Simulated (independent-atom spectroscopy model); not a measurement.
# X-ray reflectivity of Ru / LiNbO₃ / Be / Si

Model calculation of the specular X-ray reflectivity by Parratt recursion with Névot-Croce roughness and Henke factors; no beam divergence or background; θ is the grazing angle of incidence, not 2θ. Photon energy 10000 eV; layers from the top.

```
 layer  density (g/cm³)  thickness (nm)  roughness of its top (nm)
    Ru            12.13            4.76                       0.86
LiNbO₃             3.98            4.43                       0.72
    Be             1.74            3.85                       0.83
    Si             2.33       substrate                       0.94
```

(θ (°), log₁₀ R): (0.100, -0.01), (0.150, -0.02), (0.200, -0.08), (0.250, -0.14), (0.300, -0.24), (0.350, -0.39), (0.400, -0.62), (0.450, -0.90), (0.500, -1.17), (0.550, -1.39), (0.600, -1.62), (0.650, -1.92), (0.700, -2.32), (0.750, -2.90), (0.800, -3.88), (0.850, -4.71), (0.900, -3.75), (0.950, -3.50), (1.000, -3.44), (1.050, -3.48), (1.100, -3.61), (1.150, -3.79), (1.200, -4.00), (1.250, -4.22), (1.300, -4.44), (1.350, -4.68), (1.400, -4.99), (1.450, -5.39), (1.500, -5.91), (1.550, -6.27), (1.600, -6.14), (1.650, -6.02), (1.700, -6.00), (1.750, -6.06), (1.800, -6.18), (1.850, -6.35), (1.900, -6.55), (1.950, -6.78), (2.000, -7.04), (2.050, -7.32), (2.100, -7.60), (2.150, -7.89), (2.200, -8.17), (2.250, -8.39), (2.300, -8.55), (2.350, -8.66), (2.400, -8.78), (2.450, -8.91)

The reflectivity stays below one half from 0.35° on. Away from its ends the grid shows 2 minima deeper than 0.02 in log₁₀ R, and log₁₀ R is -8.9 at 2.45°.
